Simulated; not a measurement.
KNbO$_{3}$:
```
CELL_PARAMETERS angstrom
      3.96948     0.00000     0.00000
      0.00000     3.96948     0.00000
      0.00000     0.00000     4.06650
ATOMIC_POSITIONS crystal
  Nb 0.50000 0.50000 0.44848
  K  0.00000 0.00000 0.93363
  O  0.50000 0.50000 0.90582
  O  0.50000 0.00000 0.40903
  O  0.00000 0.50000 0.40903
```

Relaxed with PBEsol. Special points in fractions of this cell's reciprocal vectors: Γ (0.000, 0.000, 0.000); X (0.000, 0.500, 0.000); M (0.500, 0.500, 0.000); Z (0.000, 0.000, 0.500); R (0.000, 0.500, 0.500); A (0.500, 0.500, 0.500).

### Question
List the band energies nearest the valence-band maximum at these points for PBEsol with spin–orbit coupling in a plane-wave PAW code.

### Answer
In eV from the valence-band maximum; about four levels below and three above (degenerate sets whole), none deeper than 8.9 eV; points with the same levels are listed once.

```tsv
k	below	above
Γ	-0.89 -0.89 -0.85 -0.85	1.56 1.56 2.18 2.18
X	-1.50 -1.50 -1.16 -1.16	2.32 2.32 4.22 4.22
M	-1.55 -1.55 -0.03 -0.03	4.34 4.34 4.41 4.41
Z	-0.88 -0.88 -0.80 -0.80	1.67 1.67 4.22 4.22
R	-1.44 -1.44 -0.23 -0.23	4.25 4.25 4.32 4.32
A	-0.19 -0.19 0.00 0.00	5.28 5.28 5.32 5.32
```

Space group P4mm. This is a known high-temperature phase of the composition, computed here at zero pressure and temperature. The PBEsol relaxation kept the symmetry of its start; its stability against distortions is not shown here. The run is not spin-polarised.

Potentials: the later of the program's two PAW sets.
